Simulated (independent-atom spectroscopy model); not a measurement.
# X-ray reflectivity of Ag / InP

Model calculation of the specular X-ray reflectivity by Parratt recursion with Névot-Croce roughness and Henke factors; no beam divergence or background; θ is the grazing angle of incidence, not 2θ. Photon energy 8047.8 eV; layers from the top.

| layer | density (g/cm³) | thickness (nm) | roughness of its top (nm) |
| --- | --- | --- | --- |
| Ag | 10.08 | 30.2 | 0.35 |
| InP | 4.81 | substrate | 0.74 |

(θ (°), log₁₀ R): (0.080, -0.01), (0.110, -0.02), (0.140, -0.03), (0.170, -0.03), (0.200, -0.04), (0.230, -0.05), (0.260, -0.06), (0.290, -0.07), (0.320, -0.09), (0.350, -0.11), (0.380, -0.14), (0.410, -0.22), (0.440, -0.47), (0.470, -0.72), (0.500, -0.98), (0.530, -1.29), (0.560, -1.18), (0.590, -1.46), (0.620, -1.82), (0.650, -1.60), (0.680, -1.66), (0.710, -2.06), (0.740, -2.19), (0.770, -1.96), (0.800, -2.02), (0.830, -2.40), (0.860, -2.55), (0.890, -2.31), (0.920, -2.30), (0.950, -2.59), (0.980, -2.88), (1.010, -2.67), (1.040, -2.57), (1.070, -2.74), (1.100, -3.08), (1.130, -3.05), (1.160, -2.86), (1.190, -2.89), (1.220, -3.15), (1.250, -3.36), (1.280, -3.19), (1.310, -3.10), (1.340, -3.23), (1.370, -3.49), (1.400, -3.53), (1.430, -3.38), (1.460, -3.37), (1.490, -3.54), (1.520, -3.74), (1.550, -3.68)

The reflectivity stays below one half from 0.44° on. Away from its ends the grid shows 9 minima deeper than 0.02 in log₁₀ R, and log₁₀ R is -3.7 at 1.55°.
